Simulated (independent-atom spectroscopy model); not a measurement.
Simulated: angle-resolved photoelectron peak ratio of a uniform film on a substrate, with effective attenuation lengths from TPP-2M inelastic mean free paths (nominal band gaps) corrected for elastic scattering by the single-scattering albedo, Dirac-Hartree-Slater cross sections, magic-angle geometry in the dipole approximation. Angles are from the surface normal. Film Bi₂Se₃ (6.73 g/cm³) on MgO (3.58 g/cm³), photon energy 1486.7 eV, peaks Bi 4f7/2 (film) and Mg 1s (substrate).

Attenuation lengths: 2.25 nm for the film peak in the film, 0.579 nm for the substrate peak in the film and 0.545 nm in the substrate.

Q: The model is R = R∞·[1 − exp(−d/(L_f cos θ))]/exp(−d/(L_s cos θ)), with L_f and L_s the lengths of the film and substrate peaks in the film, and R∞ = 1.145 the ratio of the two bulk signals. How thick is the film?

```csv
emission angle (°),film/substrate ratio
0,0.541
10,0.556
20,0.605
30,0.703
40,0.890
45,1.05
50,1.28
55,1.66
```

A: d = 0.50 nm. At normal emission 1 − exp(−d/L_f) = 0.199 and exp(−d/L_s) = 0.422, which gives R ≈ 0.541.
